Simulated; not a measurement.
ZrGa5Co in space group P4/mmm (No. 123; Zr on 1a, Ga on 4i, Ga on 1c, Co on 1b), r²SCAN in a plane-wave PAW code, all energies at zero smearing, with the estimated change up to a 700 eV cutoff added, with one set of potentials and settings (totals compare only within such a set). Cell of 7 atoms (1 Zr, 5 Ga, 1 Co): -28280.836 eV.

| element | reference phase | E (eV/atom) |
|---|---|---|
| Zr | P6_3/mmc, 2 atoms in the cell | -4195.0260 |
| Ga | Cmce, 4 atoms in the cell | -3790.2689 |
| Co | Fm-3m, 1 atoms in the cell, spin-polarised | -5131.5584 |

Formation energy per atom, worked out: (-28280.836 − 1×(-4195.0260) − 5×(-3790.2689) − 1×(-5131.5584))/7 = -0.415 eV/atom (-40 kJ per mol of atoms), at 0 K, without zero-point energy or fitted corrections.

The first step of the workflow began from a Materials Project structure, measured or hypothetical; the Crystallography Open Database copy checked does not list it. Whether it is the stable phase at ambient conditions was not checked. The cell was relaxed with r²SCAN under the symmetry of its start; its stability against distortions is not shown here. No spin polarisation was allowed. The references are the lowest solids computed at this level, not always the standard phases.

Potentials: the later of the program's two PAW sets.
